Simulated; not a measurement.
## Two runs on ZrZn

The cell is COD entry 1540230, as deposited and not checked against the literature; nothing was relaxed.

First run: DFT, LDA, PAW with the program's default frozen-core files, scalar-relativistic.

Command: `dft run input.yaml --threads 1 --pin off --max-ram 2048MiB --backend cpu --events-out ev --progress --plain --runs-dir out` The run took 4.2 s on 1 thread of Arm Neoverse V1 (shared host), peak memory 0.37 GiB.

```yaml
crystal:
  lattice:
    - [3.336, 0.0, 0.0]
    - [0.0, 3.336, 0.0]
    - [0.0, 0.0, 3.336]
  atoms:
    - { symbol: Zr, position: [0.5, 0.5, 0.5] }
    - { symbol: Zn, position: [0.0, 0.0, 0.0] }
kpoints:
  mp_grid: { grid: [10, 10, 10] }
  band_path:
    path:
      - [0.0, 0.0, 0.0]
      - [0.0, 0.5, 0.0]
      - [0.5, 0.5, 0.0]
      - [0.0, 0.0, 0.0]
      - [0.5, 0.5, 0.5]
      - [0.0, 0.5, 0.0]
      - [0.5, 0.5, 0.5]
      - [0.5, 0.5, 0.0]
    npoints: 5
scf:
  occupations: { method: fermi_dirac, width: 0.08 }
hamiltonian:
  xc: lda
  pseudopotentials: { kind: paw }
output:
  forces: true
  stress: true
  eigenvalues: true
  efg: { contact_densities: true }
```

Result: converged; pressure -7.60 GPa; no gap on the k mesh; 6 SCF iterations.

The input is then changed:

```diff
@@ -8,5 +8,5 @@
     - { symbol: Zn, position: [0.0, 0.0, 0.0] }
 kpoints:
-  mp_grid: { grid: [10, 10, 10] }
+  mp_grid: { grid: [10, 10, 10], shift: [0.5, 0.5, 0.5] }
   band_path:
     path:
@@ -25,4 +25,5 @@
   xc: lda
   pseudopotentials: { kind: paw }
+  hubbard: { sites: [{ species: Zr, l: d, u_eff: 6.0 }], double_counting: fll }
 output:
   forces: true
@@ -30,3 +31,7 @@
   eigenvalues: true
   efg: { contact_densities: true }
+  write_density: true
+  write_potential: true
+  elf: true
+  volumetric_format: npy
```

Q: What does the second run give?

A: It converged; pressure 1.53 GPa; no gap on the k mesh; 9 SCF iterations.
